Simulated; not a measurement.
InP:
```
InP
1.0
    4.13847     0.00000     0.00000
   -2.06923     3.58402     0.00000
    0.00000     0.00000     9.35034
In P
3 3
Direct
  0.50057   0.00000   0.66667
  0.00000   0.50057   0.33333
  0.49943   0.49943   0.00000
  0.50030   0.00000   0.16667
  0.00000   0.50030   0.83333
  0.49970   0.49970   0.50000
```

Relaxed with r²SCAN.

Problem. Give the Bader charges and volumes of the independent atoms, from the unnamed program at the r²SCAN level (PAW).

Solution. 

```csv
atom,Bader charge (e),Bader volume (Å³)
In1,+0.96,19.8
P4,-0.96,26.4
```

Space group P3_221 (No. 154), very nearly P6_222. The start of the workflow was typed in or built on a structure type; neither database checked (COD, Materials Project) lists it. It is not the phase usual at ambient conditions (space group No. 216). The r²SCAN relaxation kept the symmetry of its start; whether a distortion lowers the energy is not shown.

Potentials: the later of the program's two PAW sets.
